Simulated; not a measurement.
AcO in the antiNiAs structure

Level of theory: DFT, PBEsol, scalar-relativistic, no spin polarisation; plane waves to 600 eV with PAW datasets, 10×10×6 k-mesh, Gaussian smearing of 0.05 eV. The datasets are the program's generated set soft_2.

```cif
data_structure
_symmetry_space_group_name_H-M 'P 1'
_symmetry_Int_Tables_number 1
_cell_length_a 3.7797
_cell_length_b 3.7797
_cell_length_c 6.2017
_cell_angle_alpha 90.000
_cell_angle_beta 90.000
_cell_angle_gamma 120.000
_cell_volume 76.73
loop_
_atom_site_label
_atom_site_type_symbol
_atom_site_fract_x
_atom_site_fract_y
_atom_site_fract_z
_atom_site_occupancy
Ac1 Ac 0.33333 0.66667 0.25000 1
Ac2 Ac 0.66667 0.33333 0.75000 1
O1 O 0.00000 0.00000 0.00000 1
O2 O 0.00000 0.00000 0.50000 1
```

The cell came from substitution into a structure type; whether the compound takes it is for experiment to say.

Task: Which orbitals carry the states at the Fermi level, and how many states are there?

Result: Within 0.1 eV of it: Ac 6d 56 %, Ac 5f 17 %, Ac 7s 11 % (shares among the projected shells). The density of states at the Fermi level is about 1.6 states/eV per cell, averaged over 0.3 eV.

Density of states (tetrahedra, averaged over 0.4 eV; states/eV per cell of 4 atoms; energy in eV from the Fermi level; projections on Löwdin-orthogonalised atomic orbitals, summed over sites):

```
    E  total  Ac 5f  Ac 6d  O 2p  Ac 7s  Ac 6p
-6.45    0.2    0.0    0.0   0.1    0.0    0.0
-6.05    2.4    0.1    0.5   1.5    0.2    0.0
-5.65    3.5    0.2    0.6   2.4    0.2    0.1
-5.25    5.4    0.2    0.9   4.0    0.2    0.2
-4.85    7.8    0.3    1.2   5.9    0.1    0.4
-4.45    6.2    0.2    0.7   4.8    0.1    0.3
-4.05    4.1    0.2    0.2   3.4    0.0    0.2
-3.65    0.5    0.0    0.0   0.4    0.0    0.0
-3.25    0.0    0.0    0.0   0.0    0.0    0.0
-2.85    0.0    0.0    0.0   0.0    0.0    0.0
-2.45    0.0    0.0    0.0   0.0    0.0    0.0
-2.05    0.0    0.0    0.0   0.0    0.0    0.0
-1.65    0.0    0.0    0.0   0.0    0.0    0.0
-1.25    0.2    0.0    0.2   0.0    0.0    0.0
-0.85    1.7    0.1    1.3   0.1    0.1    0.1
-0.45    1.9    0.2    1.4   0.1    0.1    0.1
-0.05    1.8    0.3    1.1   0.1    0.2    0.1
 0.35    1.6    0.3    0.8   0.1    0.2    0.1
 0.75    2.3    0.4    1.3   0.3    0.2    0.1
 1.15    3.4    0.6    1.9   0.5    0.2    0.1
 1.55    2.4    0.6    1.2   0.3    0.1    0.0
 1.95    2.0    0.6    1.0   0.2    0.1    0.0
 2.35    2.6    0.7    1.4   0.1    0.1    0.0
 2.75    3.3    1.0    1.9   0.2    0.1    0.0
 3.15    3.5    1.3    1.7   0.2    0.1    0.0
 3.55    4.4    2.1    1.8   0.3    0.1    0.0
 3.95    4.8    2.7    1.6   0.2    0.1    0.0
 4.35    7.4    4.4    2.2   0.4    0.1    0.1
 4.75    5.7    3.8    1.3   0.3    0.2    0.1
 5.15    6.3    4.3    1.3   0.2    0.2    0.1
 5.55    9.6    7.1    1.4   0.3    0.2    0.1
 5.95   16.2   13.7    1.5   0.4    0.2    0.1
```

A formal count (Ac³⁺, O²⁻) leaves 1 electron a formula unit beyond the anions' closed shells. It goes into the bands above the anion p states, which fits the metal found.

No spin–orbit coupling, a notable omission for heavy elements.

A run of the PBEsol single point behind this (4 atoms in its input) took 9.5 s of wall time on 4 threads of Intel Xeon 6975P-C (Granite Rapids), with a peak memory of 0.93 GiB. Command: `dft run input.yaml --threads 4 --pin off --max-ram 4096MiB --backend cpu --events-out ev --progress --plain --runs-dir out`. The host was shared with other jobs. The program was a development build.
